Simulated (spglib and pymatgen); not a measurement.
Space group Fm-3m (No. 225); a = 6.103 Å, b = 6.103 Å, c = 6.103 Å, α = 90.00°, β = 90.00°, γ = 90.00°

| atom | site | symmetry | x | y | z |
|---|---|---|---|---|---|
| La | 4a | m-3m | 0.0000 | 0.0000 | 0.0000 |
| Se | 4b | m-3m | 0.5000 | 0.5000 | 0.5000 |

### Question
Which reflections appear in the electron diffraction pattern down [1 -1 0]?

### Answer
one of each Friedel pair, out to 0.80 1/Å (kinematic intensities, thin crystal, no double diffraction; above 0.5 % of the strongest):

```
hkl     g (1/Å)  d (Å)  I (%)
------  -------  -----  -----
111       0.284  3.524    9.7
1 1 -1    0.284  3.524    9.7
002       0.328  3.051    100
220       0.463  2.158     55
113       0.543  1.840    2.5
1 1 -3    0.543  1.840    2.5
222       0.568  1.762     37
2 2 -2    0.568  1.762     37
004       0.655  1.526     27
331       0.714  1.400    1.4
3 3 -1    0.714  1.400    1.4
224       0.803  1.246     17
2 2 -4    0.803  1.246     17
```

The structure is the DFT-relaxed one (GGA, GGA+U or r2SCAN) of Materials Project entry mp-1161. Analysis: spglib and pymatgen, 0.01 Å.
